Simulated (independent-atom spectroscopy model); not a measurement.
**Electron backscattering and penetration of KNdS₂**

Material: KNdS₂, density 3.752 g/cm³ (from a cell in the Crystallography Open Database). Simulated by single-scattering Monte Carlo in a thick homogeneous target (6000 tracks per energy, so values carry statistical noise): Dirac partial-wave elastic cross sections of free atoms and continuous slowing down by the Joy-Luo formula, without straggling or secondary electrons. Tracks are followed down to 3 % of the beam energy or 100 eV, whichever is larger.

Beam tilt 60° from the normal.

```
beam (keV)  backscatter coefficient  mean exit energy / beam energy  depth holding 99 % of tracks (nm)  median deposition depth (nm)  radius holding 90 % of exits (nm)
         3                     0.50                            0.75                                110                            26                                 70
         5                     0.51                            0.76                                240                            58                                150
        10                     0.52                            0.79                                710                           180                                430
```

Run: 0.65 s of CPU time on 1 thread of Intel(R) Xeon(R) Processor @ 2.60GHz (shared host), peak memory 0.87 GiB.
